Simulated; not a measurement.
A run. Input:

Input:
```yaml
crystal:
  lattice:
    - [1.7167680139, -6.4698359674, 0.0]
    - [1.7167680139, 6.4698359674, 0.0]
    - [0.0, 0.0, 5.9632783666]
  atoms:
    - { symbol: Mo, position: [0.9015869417, 0.0984130583, 0.4988300475] }
    - { symbol: Mo, position: [0.0984130583, 0.9015869417, 0.9988300475] }
    - { symbol: Sb, position: [0.5608159517, 0.4391840483, 0.3601519167] }
    - { symbol: Sb, position: [0.4391840483, 0.5608159517, 0.8601519167] }
    - { symbol: Sb, position: [0.2908262975, 0.7091737025, 0.2160280359] }
    - { symbol: Sb, position: [0.7091737025, 0.2908262975, 0.7160280359] }
kpoints:
  mp_grid: { grid: [12, 12, 7] }
basis: { xc_grid: 2 }
hamiltonian:
  xc: pbe
  pseudopotentials: { kind: paw }
scf:
  occupations: { method: gaussian, width: 0.05 }
relax:
  f_tol: 0.01
  max_steps: 60
  cell: { stress_tol: 0.008 }
output: { eigenvalues: true }
```

Output (shortened):

```
Pseudopotential: Mo, paw, valence charge 14
Pseudopotential: Sb, paw, valence charge 15
Functional definition: PBE
Crystal: 6 atoms, lattice volume = 132.471 Å³
Basis set: ecut = 420 eV, 2575 PW (Γ), exchange–correlation on 90×90×80 points (8 copies of the dense FFT grid, shifted against one another)
Bands: 53, of which v1, the nominal top of the filled ones, is band 44 counted from 1 (43 counted from 0)
Symmetry: 4 space group operations
Space group: Cmc21 (ITA 36), of the structure as read, at distance tolerance 5.1e-5 Å
k-points: 172 of 1008 (time reversal used)
SCF 1 converged in 7 iterations: F = -35849.462071 eV  dr2 = 5.40e-8
relax step   1: F+E_penalty+E_count = -35849.46207102 eV  Δ(F+E_penalty+E_count) = +0.000e0 eV  max|allowed force component| = 8.343e-3 eV/Å  Δτ_max = 0.0000 Å  P = -0.048 GPa  Ω = 132.471 Å³  (7 SCF iters, dr2 threshold 1.00e-7 eV, accepted)
Crystal: 6 atoms, lattice volume = 132.235 Å³
SCF 2 converged in 6 iterations: F = -35849.461773 eV  dr2 = 9.93e-9
relax step   2: F+E_penalty+E_count = -35849.46177280 eV  Δ(F+E_penalty+E_count) = +2.982e-4 eV  max|allowed force component| = 2.925e-2 eV/Å  Δτ_max = 0.0077 Å  P = +0.121 GPa  Ω = 132.235 Å³  energy of the carried Pulay correction = +7.291e-5 eV  (6 SCF …
Crystal: 6 atoms, lattice volume = 132.401 Å³
SCF 3 converged in 9 iterations: F = -35849.462581 eV  dr2 = 1.09e-12
relax step   3: F+E_penalty+E_count = -35849.46258056 eV  Δ(F+E_penalty+E_count) = -5.095e-4 eV  max|allowed force component| = 5.094e-3 eV/Å  Δτ_max = 0.0037 Å  P = +0.011 GPa  Ω = 132.401 Å³  energy of the carried Pulay correction = +2.227e-5 eV  (9 SCF iters, accepted)
Crystal: 6 atoms, lattice volume = 132.406 Å³
SCF 4 converged in 6 iterations: F = -35849.462585 eV  dr2 = 1.49e-11
relax step   4: F+E_penalty+E_count = -35849.46258507 eV  Δ(F+E_penalty+E_count) = -4.516e-6 eV  max|allowed force component| = 2.035e-3 eV/Å  Δτ_max = 0.0003 Å  P = +0.007 GPa  Ω = 132.406 Å³  energy of the carried Pulay correction = +2.084e-5 eV  (6 SCF …
Crystal: 6 atoms, lattice volume = 132.416 Å³
SCF 5 converged in 6 iterations: F = -35849.462584 eV  dr2 = 3.56e-12
relax step   5: F+E_penalty+E_count = -35849.46258395 eV  Δ(F+E_penalty+E_count) = +1.121e-6 eV  max|allowed force component| = 2.106e-4 eV/Å  Δτ_max = 0.0003 Å  P = +0.001 GPa  Ω = 132.416 Å³  energy of the carried Pulay correction = +1.820e-5 eV  (6 SCF …
Crystal: 6 atoms, lattice volume = 132.416 Å³
SCF 6 converged in 9 iterations: F = -35849.462565 eV  dr2 = 1.97e-17
relax step   6: F+E_penalty+E_count = -35849.46256502 eV  Δ(F+E_penalty+E_count) = +1.893e-5 eV  max|allowed force component| = 2.112e-4 eV/Å  Δτ_max = 0.0000 Å  P = +0.001 GPa  Ω = 132.416 Å³  stress off target by 1.10e-3 GPa  SCF on the basis re-selected at …
SCF converged after 9 iterations
Stability not checked: this state was not tested for a lower state beside it, because too few of the mixer's solves of this state at the end of the SCF gave a …
Free energy (F): -35849.462565 eV
Harris-Foulkes:  -35849.462565 eV  (|F-HF|=7.28e-12)
Internal energy: -35849.461264 eV  (E = F + TS)
E sigma→0 (E₀):  -35849.461915 eV
Entropy (-TS):   -0.001301 eV (-0.217 meV/atom)
Fermi energy:    14.430275 eV
--- Per-component energies (eV) ---
  E_band       = -693.544717
  E_kinetic    = 1715.962608
  E_local      = -7533.550642  (includes V_loc(G=0)·N_el)
  E_nonlocal   = 1743.970300
  E_hartree    = 3252.028059
  E_xc         = -921.818671
  E_vxc        = -844.979668  (∫ρ·V_xc dr)
  E_paw        = -24712.150520  (= ΣΔE_a)
  E_vpaw       = -2279.003519  (= ΣTr[D̂ρ^β])
  E_aug_tail   = 0.000084  (compensation charges beyond the density's cutoff)
  E_ewald      = -9393.902483
  E_smearing   = -0.001301  (= −TS)
  E_closure    = 0.000000  (closes the sum)
  Σ components = -35849.462565   (vs F -35849.462565, Δ=0.00e0)
--- Forces (eV/Å), atoms counted from 1 ---
  atom   1  Mo     0.00000000     0.00018580    -0.00021117
  atom   2  Mo     0.00000000    -0.00018580    -0.00021117
  atom   3  Sb     0.00000000    -0.00018166     0.00009629
  atom   4  Sb     0.00000000     0.00018166     0.00009629
  atom   5  Sb     0.00000000    -0.00000859     0.00011489
  atom   6  Sb     0.00000000     0.00000859     0.00011489
  max |Σ_I F_I| component: 7.24e-9 eV/Å
--- Stress (GPa, compression-positive) ---
        0.000551       0.000000       0.000000
        0.000000       0.000778       0.000000
        0.000000       0.000000       0.001103
  P = ⅓ Tr σ = 0.0008 GPa (0.008 kbar)
--- Band table (eV; the first three rows and the last of 172) ---
  k-point 0: bands = ["-46.3281", "-46.3270", "-20.5074", "-20.5062", "-20.4497", "-20.4330", "-20.4036", "-20.3912", "-14.7310", "-14.7270", "-14.6462", "-14.6344", "-14.6314", "-14.6232", "-14.6060", "-14.5960", "-14.5904", "-14.5879", "-14.5869", …
  k-point 1: bands = ["-46.3281", "-46.3270", "-20.5073", "-20.5063", "-20.4490", "-20.4341", "-20.4028", "-20.3916", "-14.7309", "-14.7275", "-14.6456", "-14.6348", "-14.6310", "-14.6231", "-14.6066", "-14.5974", "-14.5907", "-14.5885", "-14.5862", …
  k-point 2: bands = ["-46.3279", "-46.3272", "-20.5072", "-20.5065", "-20.4471", "-20.4369", "-20.4006", "-20.3930", "-14.7306", "-14.7286", "-14.6440", "-14.6362", "-14.6294", "-14.6228", "-14.6079", "-14.6008", "-14.5910", "-14.5901", "-14.5821", …
  k-point 171: bands = ["-46.3276", "-46.3274", "-20.5072", "-20.5064", "-20.4445", "-20.4421", "-20.3962", "-20.3951", "-14.7279", "-14.7266", "-14.6437", "-14.6384", "-14.6304", "-14.6296", "-14.6094", "-14.6081", "-14.5900", "-14.5889", "-14.5796", …
--- Relaxed structure (5 steps of the walk, 4 accepted, 1 SCFs on fresh bases) ---
  F+E_penalty+E_count = -35849.46256502 eV   max|allowed force component| = 2.112e-4 eV/Å   (the final SCF, on the basis selected at the relaxed cell)
  cell:  # Å, volume = 132.4156 Å³
    - [1.7116975817282214, -6.475243792412244, -9.134280280946755e-19]
    - [1.7116975817282214, 6.475243792412244, 9.134280280946767e-19]
    - [0.0, 8.419109273912623e-19, 5.973460467701897]
  atoms:
    - { symbol: Mo, position: [0.9013283505028509, 0.09867164949714907, 0.49912387881161335] }
    - { symbol: Mo, position: [0.09867164949714907, 0.9013283505028509, 0.9991238788116135] }
    - { symbol: Sb, position: [0.5606387813960658, 0.4393612186039342, 0.3603030125024874] }
    - { symbol: Sb, position: [0.4393612186039342, 0.5606387813960658, 0.8603030125024875] }
    - { symbol: Sb, position: [0.29098647239175157, 0.7090135276082484, 0.21558310878589926] }
    - { symbol: Sb, position: [0.7090135276082484, 0.29098647239175157, 0.7155831087858991] }
```

Cost: about 9 core-minutes (a rough figure) on shared cores.

Space group Cmc2_1. The start of the workflow was typed in or built on a structure type; neither database checked (COD, Materials Project) lists it. Whether it is the stable phase at ambient conditions was not checked. The PBE relaxation kept the symmetry of its start; whether a distortion lowers the energy is not shown. The run is not spin-polarised. Scalar-relativistic: spin–orbit coupling is off unless named, which matters more the heavier the elements.

Potentials: the later of the program's two PAW sets.

The program is a plane-wave DFT code.
